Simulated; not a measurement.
Input file for the program:

Input:
```yaml
crystal:
  lattice:
    - [5.1618847261, 0.0, 0.0]
    - [0.0, 5.2122063395, 0.0]
    - [-0.8984598002, 0.0, 5.276949335]
  atoms:
    - { symbol: Hf, position: [0.2757379387, 0.4571239628, 0.708388244] }
    - { symbol: Hf, position: [0.7242620613, 0.5428760372, 0.291611756] }
    - { symbol: Hf, position: [0.7242620613, 0.9571239628, 0.791611756] }
    - { symbol: Hf, position: [0.2757379387, 0.0428760372, 0.208388244] }
    - { symbol: O, position: [0.4491805019, 0.7428185634, 0.9766380489] }
    - { symbol: O, position: [0.5508194981, 0.2571814366, 0.0233619511] }
    - { symbol: O, position: [0.5508194981, 0.2428185634, 0.5233619511] }
    - { symbol: O, position: [0.4491805019, 0.7571814366, 0.4766380489] }
    - { symbol: O, position: [0.0670929866, 0.3285526512, 0.3485172746] }
    - { symbol: O, position: [0.9329070134, 0.6714473488, 0.6514827254] }
    - { symbol: O, position: [0.9329070134, 0.8285526512, 0.1514827254] }
    - { symbol: O, position: [0.0670929866, 0.1714473488, 0.8485172746] }
kpoints:
  mp_grid: { grid: [6, 6, 5] }
basis: { xc_grid: 2 }
hamiltonian:
  xc: pbe
  pseudopotentials: { paw: { folder: ./paw }, kind: paw }
scf:
  occupations: { method: gaussian, width: 0.01 }
relax:
  f_tol: 0.01
  max_steps: 60
  cell: { stress_tol: 0.03 }
output: { eigenvalues: true }
```

Output (shortened):

```
Pseudopotential: Hf, paw, valence charge 26
Pseudopotential: O, paw, valence charge 6
Functional definition: PBE
Crystal: 12 atoms, lattice volume = 141.975 Å³
Basis set: ecut = 420 eV, 2773 PW (Γ), exchange–correlation on 72×72×72 points (8 copies of the dense FFT grid, shifted against one another)
Bands: 92, of which v1, the nominal top of the filled ones, is band 76 counted from 1 (75 counted from 0)
Symmetry: 4 space group operations
Space group: P21/c (ITA 14), of the structure as read, at distance tolerance 5.2e-5 Å
k-points: 64 of 180
SCF iter   1: F=—  HF=-67452.621120 eV  |F-HF|=—  |Δ(HF+E_count)|=         —  Δρ=8.63e-2  dr2=8.53e0  ethr=3.10e-3  ⟨swp⟩=6.0  Hψ=17699  notcnv=0  defer=291
preconditioner: auto → Resta (q_TF=auto, 2.759 Å⁻¹)
SCF iter   2: F=—  HF=-67450.741622 eV  |F-HF|=—  |Δ(HF+E_count)|=    1.88e0  Δρ=4.13e-2  dr2=2.23e0  ethr=3.10e-3  ⟨swp⟩=2.0  Hψ=11772  notcnv=0  defer=645
SCF iter   3: F=—  HF=-67450.254702 eV  |F-HF|=—  |Δ(HF+E_count)|=   4.87e-1  Δρ=2.23e-2  dr2=6.27e-1  ethr=1.47e-3  ⟨swp⟩=2.0  Hψ=9463  notcnv=0  defer=645
SCF iter   4: F=—  HF=-67450.067157 eV  |F-HF|=—  |Δ(HF+E_count)|=   1.88e-1  Δρ=7.54e-3  dr2=6.39e-2  ethr=4.13e-4  ⟨swp⟩=2.9  Hψ=10639  notcnv=0  defer=645
SCF iter   5: F=—  HF=-67450.107204 eV  |F-HF|=—  |Δ(HF+E_count)|=   4.00e-2  Δρ=3.75e-3  dr2=1.92e-2  ethr=4.20e-5  ⟨swp⟩=2.0  Hψ=9636  notcnv=0  defer=647
SCF iter   6: F=—  HF=-67450.103260 eV  |F-HF|=—  |Δ(HF+E_count)|=   3.94e-3  Δρ=8.23e-4  dr2=1.04e-3  ethr=1.26e-5  ⟨swp⟩=2.1  Hψ=9575  notcnv=0  defer=647
SCF iter   7: F=—  HF=-67450.105328 eV  |F-HF|=—  |Δ(HF+E_count)|=   2.07e-3  Δρ=5.53e-4  dr2=3.78e-4  ethr=6.81e-7  ⟨swp⟩=2.0  Hψ=10847  notcnv=0  defer=647
SCF iter   8: F=—  HF=-67450.105561 eV  |F-HF|=—  |Δ(HF+E_count)|=   2.32e-4  Δρ=4.18e-4  dr2=1.90e-4  ethr=2.48e-7  ⟨swp⟩=2.0  Hψ=10448  notcnv=0  defer=647
SCF iter  11: F=-67450.105493 eV  HF=-67450.105492 eV  |F-HF|=1.58e-8  |Δ(HF+E_count)|=   2.91e-7  Δρ=4.03e-6  dr2=2.48e-8  ethr=6.58e-11  ⟨swp⟩=11.9  Hψ=30995  notcnv=0
SCF 1 converged in 11 iterations: F = -67450.105493 eV  dr2 = 2.48e-8
relax step   1: F+E_penalty+E_count = -67450.10549251 eV  Δ(F+E_penalty+E_count) = +0.000e0 eV  max|allowed force component| = 1.089e-3 eV/Å  Δτ_max = 0.0000 Å  P = +0.012 GPa  Ω = 141.975 Å³  (11 SCF iters, dr2 threshold 1.00e-7 eV, accepted)
Crystal: 12 atoms, lattice volume = 141.975 Å³
iter 1 solved again at ethr=4.86e-8 eV; its pass at ethr=3.10e-3 eV (dr2=7.39e-5 eV) is discarded
SCF iter   1: F=—  HF=-67450.105549 eV  |F-HF|=—  |Δ(HF+E_count)|=         —  Δρ=4.39e-6  dr2=2.51e-8  ethr=4.86e-8  ⟨swp⟩=4.0  Hψ=39710  notcnv=0
preconditioner: auto → Resta (q_TF=auto, 2.759 Å⁻¹)
SCF iter   2: F=—  HF=-67450.105493 eV  |F-HF|=—  |Δ(HF+E_count)|=   5.64e-5  Δρ=3.18e-6  dr2=1.27e-8  ethr=1.65e-11  ⟨swp⟩=3.8  Hψ=15514  notcnv=0
SCF iter   3: F=—  HF=-67450.105493 eV  |F-HF|=—  |Δ(HF+E_count)|=   1.02e-8  Δρ=1.55e-6  dr2=4.34e-9  ethr=8.34e-12  ⟨swp⟩=2.0  Hψ=8764  notcnv=0
SCF iter   4: F=—  HF=-67450.105493 eV  |F-HF|=—  |Δ(HF+E_count)|=   4.64e-9  Δρ=6.59e-7  dr2=3.57e-10  ethr=2.85e-12  ⟨swp⟩=2.0  Hψ=9707  notcnv=0
SCF iter   5: F=—  HF=-67450.105493 eV  |F-HF|=—  |Δ(HF+E_count)|=  2.91e-10  Δρ=2.83e-7  dr2=1.02e-10  ethr=1.00e-12  ⟨swp⟩=1.0  Hψ=5889  notcnv=0
SCF iter   6: F=-67450.105493 eV  HF=-67450.105493 eV  |F-HF|=2.91e-11  |Δ(HF+E_count)|=  1.02e-10  Δρ=1.09e-7  dr2=1.09e-11  ethr=1.00e-12  ⟨swp⟩=5.5  Hψ=24754  notcnv=0
SCF 2 converged in 6 iterations: F = -67450.105493 eV  dr2 = 1.09e-11
relax step   2: F+E_penalty+E_count = -67450.10549253 eV  Δ(F+E_penalty+E_count) = -1.160e-8 eV  max|allowed force component| = 1.135e-3 eV/Å  Δτ_max = 0.0000 Å  P = +0.012 GPa  Ω = 141.975 Å³  stress off target by 1.77e-2 GPa  SCF on the basis re-selected at …
basis re-selected at this cell: Δ(F+E_penalty+E_count) = -1.160e-8 eV, ΔP =  0.000 GPa vs the last step
the relaxation is at rest under the 4 symmetry operations that the run kept from its start: a minimum is not shown …
SCF converged after 6 iterations
Free energy (F): -67450.105493 eV
Harris-Foulkes:  -67450.105493 eV  (|F-HF|=2.91e-11)
Internal energy: -67450.105493 eV  (E = F + TS)
E sigma→0 (E₀):  -67450.105493 eV
Fermi energy:    14.577563 eV
--- Per-component energies (eV) ---
  E_band       = -239.809673
  E_kinetic    = 2966.700313
  E_local      = -29869.342012  (includes V_loc(G=0)·N_el)
  E_nonlocal   = 674.570090
  E_hartree    = 14167.564323
  E_xc         = -1637.556827
  E_vxc        = -1748.568684  (∫ρ·V_xc dr)
  E_paw        = -32100.985151  (= ΣΔE_a)
  E_vpaw       = -598.304764  (= ΣTr[D̂ρ^β])
  E_aug_tail   = 0.006547  (compensation charges beyond the density's cutoff)
  E_ewald      = -21651.062775
  E_smearing   =  0.000000  (= −TS)
  E_closure    = 0.000000  (closes the sum)
  Σ components = -67450.105493   (vs F -67450.105493, Δ=0.00e0)
  [band-id]    e_kinetic+e_local+e_nonlocal+2·e_hartree+e_vxc+e_vpaw+e_augmentation_tail = -239.809864   (vs E_band -239.809673, Δ=-1.91e-4)
--- Forces (eV/Å), atoms counted from 1 ---
  atom   1  Hf     0.00015350    -0.00113544    -0.00077678
  atom   2  Hf    -0.00015350     0.00113544     0.00077678
  atom   3  Hf    -0.00015350    -0.00113544     0.00077678
  atom   4  Hf     0.00015350     0.00113544    -0.00077678
  atom   5  O      0.00044289    -0.00077255     0.00016061
  atom   6  O     -0.00044289     0.00077255    -0.00016061
  atom   7  O     -0.00044289    -0.00077255    -0.00016061
  atom   8  O      0.00044289     0.00077255     0.00016061
  atom   9  O      0.00069274    -0.00022215    -0.00002868
  atom  10  O     -0.00069274     0.00022215     0.00002868
  atom  11  O     -0.00069274    -0.00022215     0.00002868
  atom  12  O      0.00069274     0.00022215    -0.00002868
  max |Σ_I F_I| component: 0.00e0 eV/Å
--- Stress (GPa, compression-positive) ---
        0.008557       0.000000       0.003136
        0.000000       0.009574       0.000000
        0.003136       0.000000       0.016667
  P = ⅓ Tr σ = 0.0116 GPa (0.116 kbar)
--- Band table (eV; the first three rows and the last of 64) ---
  k-point 0: bands = ["-47.9430", "-47.9254", "-47.9229", "-47.9221", "-16.9517", "-16.9266", "-16.8996", "-16.7354", "-16.6685", "-16.6359", "-16.6124", "-16.5781", "-16.5503", "-16.5501", "-16.4994", "-16.4482", "-5.4287", "-4.1333", "-4.0187", "-3.9650", …
  k-point 1: bands = ["-47.9412", "-47.9268", "-47.9229", "-47.9225", "-16.9284", "-16.8904", "-16.8844", "-16.7582", "-16.6950", "-16.6225", "-16.6077", "-16.5997", "-16.5516", "-16.5401", "-16.5049", "-16.4822", "-5.2840", "-4.0949", "-4.0809", "-3.9592", …
  k-point 2: bands = ["-47.9366", "-47.9310", "-47.9229", "-47.9228", "-16.8654", "-16.8466", "-16.8186", "-16.7809", "-16.7668", "-16.6699", "-16.5902", "-16.5878", "-16.5640", "-16.5429", "-16.5286", "-16.5176", "-4.8999", "-4.4194", "-4.0065", "-3.9528", …
  k-point 63: bands = ["-47.9312", "-47.9312", "-47.9255", "-47.9255", "-16.9287", "-16.9287", "-16.8944", "-16.8944", "-16.6209", "-16.6209", "-16.5584", "-16.5584", "-16.5425", "-16.5425", "-16.4915", "-16.4915", "-4.5703", "-4.5703", "-4.2543", "-4.2543", …
--- Relaxed structure (1 steps of the walk, 1 accepted, 1 SCFs on fresh bases) ---
  F+E_penalty+E_count = -67450.10549253 eV   max|allowed force component| = 1.135e-3 eV/Å   (the final SCF, on the basis selected at the relaxed cell)
  cell:  # Å, volume = 141.9753 Å³
    - [5.1618847261, 0.0, 0.0]
    - [0.0, 5.2122063395, 0.0]
    - [-0.8984598002, 0.0, 5.276949335]
  atoms:
    - { symbol: Hf, position: [0.2757379387, 0.4571239628000001, 0.7083882439999999] }
    - { symbol: Hf, position: [0.7242620613, 0.5428760372000001, 0.291611756] }
    - { symbol: Hf, position: [0.7242620613, 0.9571239628000001, 0.7916117559999999] }
    - { symbol: Hf, position: [0.2757379387, 0.04287603720000001, 0.20838824399999997] }
    - { symbol: O, position: [0.4491805018999999, 0.7428185634000001, 0.9766380488999999] }
    - { symbol: O, position: [0.5508194981, 0.25718143660000004, 0.0233619511] }
    - { symbol: O, position: [0.5508194981, 0.24281856340000002, 0.5233619510999998] }
    - { symbol: O, position: [0.44918050190000003, 0.7571814366000001, 0.4766380489] }
    - { symbol: O, position: [0.0670929866, 0.32855265120000005, 0.3485172745999999] }
    - { symbol: O, position: [0.9329070134000002, 0.6714473488000001, 0.6514827253999999] }
    - { symbol: O, position: [0.9329070134000003, 0.8285526512000001, 0.15148272539999996] }
    - { symbol: O, position: [0.06709298659999999, 0.17144734880000004, 0.8485172746] }
```

Cost: about 3 core-minutes (a rough figure) on shared cores.

Space group P2_1/c. The PBE relaxation kept the symmetry of its start. No spin polarisation was allowed. Spin–orbit coupling is left out wherever it is not named.

Potentials: the earlier of the program's two PAW sets.

The program is a plane-wave DFT code.
